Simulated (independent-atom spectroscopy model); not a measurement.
## LaMg₃: electron backscattering and penetration

Material: LaMg₃, density 3.345 g/cm³ (from a cell in the Crystallography Open Database). Simulated by single-scattering Monte Carlo in a thick homogeneous target (6000 tracks per energy, so values carry statistical noise): Dirac partial-wave elastic cross sections of free atoms and continuous slowing down by the Joy-Luo formula, without straggling or secondary electrons. Tracks are followed down to 3 % of the beam energy or 100 eV, whichever is larger.

Input settings:

```yaml
task: "sem"
elements: ["La", "Mg"]
counts: [1, 3]
density: 3.345   # g/cm^3
beam_energy: [5, 7, 30]   # keV
tilt: 0   # deg
```

Beam tilt 0° from the normal.

```csv
beam (keV),backscatter coefficient,mean exit energy / beam energy,depth holding 99 % of tracks (nm),median deposition depth (nm),radius holding 90 % of exits (nm)
5,0.31,0.70,310,96,160
7,0.31,0.71,520,160,270
30,0.33,0.70,5400,1700,3100
```

Run: 1.4 s of CPU time on 1 thread of Intel(R) Xeon(R) Processor @ 2.60GHz (shared host), peak memory 0.87 GiB.
